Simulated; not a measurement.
**Mg started on a Zn site next to Zn started in the widest void in zincblende ZnS, 65 atoms, charge 0**

Theory: DFT, PBEsol, PAW, plane waves.

Command:

```sh
dft run in.yaml --threads 4 --pin off --max-ram 61750MiB --runs-dir r --events-out ev --progress --plain --backend cuda --devices 0, --max-vram 37GiB
```

The input less its lattice and atoms:

```yaml
crystal:
  symmetry: { detect: false }
kpoints:
  mp_grid: { grid: [1, 1, 1], shift: [0.25, 0.25, 0.25] }
hamiltonian:
  xc: pbesol
scf:
  occupations: { method: fermi_dirac, width: 0.01 }
relax:
  f_tol: 0.03
  max_steps: 80
  escape_saddle: false
  adjacent_minimum: "off"
output:
  forces: true
  eigenvalues: true
  populations: true
```

Start:

```
Zn Mg S
1.0
    10.71254    0.00000    0.00000
     0.00000   10.71254    0.00000
     0.00000    0.00000   10.71254
Zn Mg S
32 1 32
Direct
  0.99898 0.99909 0.99820
  0.99980 0.00156 0.49834
  0.99939 0.50260 0.00260
  0.99837 0.50003 0.50169
  0.49998 0.00150 0.99658
  0.50025 0.00256 0.50198
  0.49492 0.50378 0.00100
  0.24998 0.24998 0.99970
  0.25166 0.25188 0.50157
  0.25028 0.74978 0.00220
  0.25211 0.75151 0.49751
  0.74935 0.25131 0.00152
  0.74873 0.25072 0.49873
  0.74968 0.74861 0.00075
  0.74750 0.75082 0.50019
  0.24980 0.00148 0.24952
  0.24827 0.99965 0.74937
  0.24885 0.50131 0.25113
  0.24953 0.49821 0.74549
  0.74889 0.00019 0.25359
  0.75031 0.00236 0.74643
  0.74976 0.50240 0.24861
  0.75107 0.49688 0.75095
  0.00260 0.25324 0.25023
  0.00188 0.25224 0.74738
  0.00038 0.74726 0.25387
  0.99724 0.74773 0.74987
  0.50043 0.25177 0.25403
  0.50045 0.25085 0.75165
  0.49979 0.74935 0.24768
  0.50305 0.74937 0.75230
  0.37424 0.37183 0.37355
  0.49632 0.50003 0.49685
  0.12538 0.12630 0.12393
  0.12428 0.12371 0.62355
  0.12422 0.62985 0.12569
  0.12585 0.62553 0.62540
  0.62758 0.12268 0.12180
  0.62730 0.12747 0.62520
  0.62630 0.62443 0.12545
  0.62401 0.62571 0.62341
  0.37522 0.37521 0.12612
  0.37625 0.37487 0.62428
  0.37756 0.87529 0.12227
  0.37469 0.87359 0.62469
  0.87458 0.37212 0.12382
  0.87265 0.37431 0.62708
  0.87687 0.87550 0.12607
  0.87609 0.87479 0.62823
  0.37285 0.12696 0.37595
  0.37667 0.12524 0.87491
  0.36948 0.62381 0.37353
  0.37511 0.62471 0.87602
  0.87651 0.12438 0.37705
  0.87210 0.12438 0.87399
  0.87095 0.62756 0.37566
  0.87328 0.62475 0.87185
  0.12549 0.37737 0.37525
  0.12337 0.37501 0.87469
  0.12587 0.87610 0.37470
  0.12600 0.87632 0.87490
  0.62411 0.37439 0.37587
  0.62319 0.37674 0.87407
  0.62249 0.87550 0.37643
  0.62212 0.87617 0.87566
```

Steps:

```json
{"step": "start", "energy less the first (eV)": "0.000", "largest force component (eV/Å)": "1.665"}
{"step": "1", "energy less the first (eV)": "-1.145", "largest force component (eV/Å)": "0.779"}
{"step": "2", "energy less the first (eV)": "-1.537", "largest force component (eV/Å)": "0.071"}
{"step": "3", "energy less the first (eV)": "-1.542", "largest force component (eV/Å)": "0.056"}
{"step": "4", "energy less the first (eV)": "-1.544", "largest force component (eV/Å)": "0.010"}
```

A structure on the way, about -1.54 eV from the start:

```xyz
65
Lattice="10.7125 0.0000 0.0000 0.0000 10.7125 0.0000 0.0000 0.0000 10.7125" Properties=species:S:1:pos:R:3 pbc="T T T"
Zn   10.7107    0.0127    0.0092
Zn   10.6874   10.6977    5.3517
Zn   10.6884    5.3630   10.6917
Zn   10.6578    5.3918    5.3901
Zn    5.3521   10.6969   10.6879
Zn    5.3837   10.6609    5.3917
Zn    5.3756    5.3931   10.6559
Zn    2.6649    2.6743   10.6891
Zn    2.5886    2.6094    5.4884
Zn    2.6768    8.0680   10.6918
Zn    2.6534    8.1045    5.3716
Zn    8.0549    2.6898   10.6982
Zn    8.0945    2.6548    5.3719
Zn    8.0330    8.0457    0.0061
Zn    8.0521    8.0601    5.3678
Zn    2.6662   10.6888    2.6686
Zn    2.6766   10.6958    8.0589
Zn    2.6045    5.4914    2.5882
Zn    2.6414    5.3817    8.0946
Zn    8.0526   10.7002    2.6814
Zn    8.0368    0.0138    8.0329
Zn    8.0934    5.3807    2.6459
Zn    8.0517    5.3666    8.0591
Zn   10.6884    2.6752    2.6726
Zn   10.6920    2.6882    8.0631
Zn   10.6919    8.0626    2.6869
Zn    0.0006    8.0396    8.0323
Zn    5.4751    2.6089    2.5870
Zn    5.3712    2.6530    8.1027
Zn    5.3700    8.1038    2.6470
Zn    5.3682    8.0601    8.0588
Zn    3.8983    3.9019    3.9023
Mg    5.3691    5.3606    5.3709
S     1.3398    1.3477    1.3451
S     1.2740    1.2853    6.7515
S     1.2760    6.7570    1.2779
S     1.3379    6.7063    6.6961
S     6.7443    1.2843    1.2792
S     6.6941    1.3456    6.6979
S     6.6945    6.7028    1.3372
S     6.7505    6.7539    6.7529
S     4.0306    4.0392    1.2239
S     3.9529    3.9604    6.8599
S     4.0108    9.3922    1.3083
S     4.0169    9.3731    6.7277
S     9.3880    4.0207    1.3107
S     9.3668    4.0231    6.7239
S     9.3722    9.3789    1.3299
S     9.3740    9.3814    6.7088
S     4.0337    1.2225    4.0325
S     4.0069    1.3136    9.3868
S     3.9634    6.8563    3.9598
S     4.0119    6.7310    9.3681
S     9.3841    1.3144    4.0119
S     9.3704    1.3338    9.3777
S     9.3663    6.7261    4.0193
S     9.3706    6.7173    9.3753
S     1.2216    4.0387    4.0388
S     1.3058    4.0211    9.3905
S     1.3070    9.3914    4.0148
S     1.3180    9.3824    9.3757
S     6.8560    3.9610    3.9524
S     6.7195    4.0252    9.3727
S     6.7203    9.3743    4.0195
S     6.7111    9.3827    9.3747
```

End:

```xyz
65
Lattice="10.7125 0.0000 0.0000 0.0000 10.7125 0.0000 0.0000 0.0000 10.7125" Properties=species:S:1:pos:R:3 pbc="T T T"
Zn    0.0066    0.0150    0.0103
Zn   10.6831   10.6920    5.3500
Zn   10.6834    5.3558   10.6867
Zn   10.6704    5.3877    5.3834
Zn    5.3466   10.6922   10.6863
Zn    5.3803   10.6777    5.3838
Zn    5.3806    5.3885   10.6721
Zn    2.6658    2.6745   10.6843
Zn    2.6009    2.6069    5.4970
Zn    2.6800    8.0647   10.6949
Zn    2.6460    8.1035    5.3749
Zn    8.0570    2.6880   10.6957
Zn    8.0950    2.6550    5.3742
Zn    8.0318    8.0401    0.0043
Zn    8.0513    8.0596    5.3619
Zn    2.6662   10.6896    2.6697
Zn    2.6792   10.6986    8.0595
Zn    2.6015    5.4988    2.6020
Zn    2.6461    5.3801    8.0998
Zn    8.0561   10.7002    2.6822
Zn    8.0316    0.0088    8.0352
Zn    8.0955    5.3796    2.6499
Zn    8.0513    5.3662    8.0540
Zn   10.6827    2.6747    2.6695
Zn   10.6902    2.6882    8.0595
Zn   10.6910    8.0641    2.6828
Zn    0.0011    8.0401    8.0351
Zn    5.4884    2.6089    2.6022
Zn    5.3722    2.6546    8.0996
Zn    5.3724    8.1040    2.6494
Zn    5.3582    8.0599    8.0541
Zn    3.9005    3.9099    3.9071
Mg    5.3648    5.3742    5.3681
S     1.3407    1.3485    1.3437
S     1.2739    1.2826    6.7446
S     1.2748    6.7489    1.2784
S     1.3391    6.7052    6.7004
S     6.7402    1.2834    1.2786
S     6.6971    1.3473    6.7003
S     6.6973    6.7051    1.3422
S     6.7468    6.7553    6.7501
S     4.0237    4.0326    1.2299
S     3.9539    3.9624    6.8672
S     4.0093    9.3911    1.3085
S     4.0155    9.3801    6.7214
S     9.3831    4.0173    1.3086
S     9.3716    4.0239    6.7209
S     9.3719    9.3801    1.3240
S     9.3704    9.3788    6.7095
S     4.0240    1.2358    4.0277
S     4.0084    1.3130    9.3853
S     3.9536    6.8719    3.9564
S     4.0160    6.7273    9.3752
S     9.3825    1.3135    4.0118
S     9.3716    1.3286    9.3754
S     9.3719    6.7263    4.0193
S     9.3700    6.7145    9.3732
S     1.2291    4.0319    4.0276
S     1.3043    4.0172    9.3856
S     1.3049    9.3909    4.0124
S     1.3203    9.3799    9.3758
S     6.8619    3.9616    3.9562
S     6.7192    4.0237    9.3754
S     6.7188    9.3803    4.0190
S     6.7061    9.3788    9.3739
```

The run converged.

Time: 14 s of wall time on one NVIDIA H100 with 4 processor threads, on a host shared with other runs; peak host memory 1.4 GiB.

Q: How much energy did the relaxation gain, and which atom moved most?

A: 1.54 eV in 4 steps, from a start with small random displacements (neighbours that lie too close to an added atom are first pushed off); atom 43 (S) moved 0.20 Å, the median atom 0.04 Å (drift of the whole cell removed).

The one k point has no symmetry partners, which can distort the end along one axis.
